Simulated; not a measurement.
NiAgO2 (space group R-3m)

```xyz
4
Lattice="1.4511 0.8378 6.0887 -1.4511 0.8378 6.0887 0.0000 -1.6756 6.0887" Properties=species:S:1:pos:R:3 pbc="T T T"
Ni     0.0000     0.0000     9.1331
Ag     0.0000     0.0000     0.0000
O      0.0000     0.0000    16.1827
O      0.0000     0.0000     2.0835
```

The slice is a (0001) plane (indices of the conventional cell) through the point (0.114, 0.114, 0.114) (fractional), spanned by u = [1 0 -1] and v = [-1 2 -1] in vectors of this cell: u (2.90 Å) and v (5.03 Å, at 90° to u). It covers one period; positions are fractions (u, v).

The numbers are results of PBEsol (plane waves to 420 eV, PAW, scalar-relativistic), not measurements. k mesh 17×17×17. These are valence fields of a PAW run, semicore shells included where kept as valence: close to a nucleus they are smooth pseudo fields. NiAgO2 is run spin-polarised and with no Hubbard U. NiAgO2 was relaxed with its symmetry unable to fall. Relaxed NiAgO2 ends ferromagnetic. The magnetic order is the one the run started from; other orders were not tried.

Three fields on this plane, each scaled to ten steps between its own extremes (0 low, 9 high; the total valence density on a logarithmic scale, the potential cut 8 eV below its top; x marks points blanked near nuclei; v = 0 in the bottom row):

Map A
```
|xxxx7444447xxx|
|xxxx7544457xxx|
|xxx765444567xx|
|01344444444431|
|33334445444333|
|65444445444445|
|34443456543444|
|13543489843453|
|35631xxxxx1365|
|4540xxxxxxx045|
|4422xxxxxxx224|
|4335xxxxxxx533|
|4447xxxxxxx744|
|4457xxxxxxx754|
|44567xxxxx7654|
|44444310134444|
|54443333333444|
|54444456544444|
|65434443444345|
|98434531354348|
|xxx136535631xx|
|xxxx0454540xxx|
|xxxx2244422xxx|
|xxxx5334335xxx|
```

Map B
```
|xxxx9410149xxx|
|xxxx7300037xxx|
|xxx841000148xx|
|99742000002479|
|33210000000123|
|11110001000111|
|21111244421111|
|22114799974112|
|21138xxxxx8311|
|1126xxxxxxx621|
|1139xxxxxxx931|
|0149xxxxxxx941|
|0149xxxxxxx941|
|0037xxxxxxx730|
|00148xxxxx8410|
|00024799974200|
|00001233321000|
|10001111111000|
|44211112111124|
|99741122211479|
|xxx831121138xx|
|xxxx6211126xxx|
|xxxx9311139xxx|
|xxxx9410149xxx|
```

Map C
```
|xxxx6888886xxx|
|xxxx7899987xxx|
|xxx689999986xx|
|44578999998754|
|44578999998754|
|22467899987642|
|00257888887520|
|00246666666420|
|00244xxxxx4420|
|2244xxxxxxx442|
|4554xxxxxxx455|
|7765xxxxxxx567|
|8886xxxxxxx688|
|9987xxxxxxx789|
|99986xxxxx6899|
|99987544457899|
|99987544457899|
|99876422246789|
|88875200025788|
|66664200024666|
|xxx442000244xx|
|xxxx4422244xxx|
|xxxx4554554xxx|
|xxxx5677765xxx|
```

Assign the maps to these fields: electron localisation function (ELF); spin density, up minus down; electrostatic potential energy of an electron, from the cell's mean.

A is the spin density, up minus down; B is the electron localisation function (ELF); C is the electrostatic potential energy of an electron, from the cell's mean.
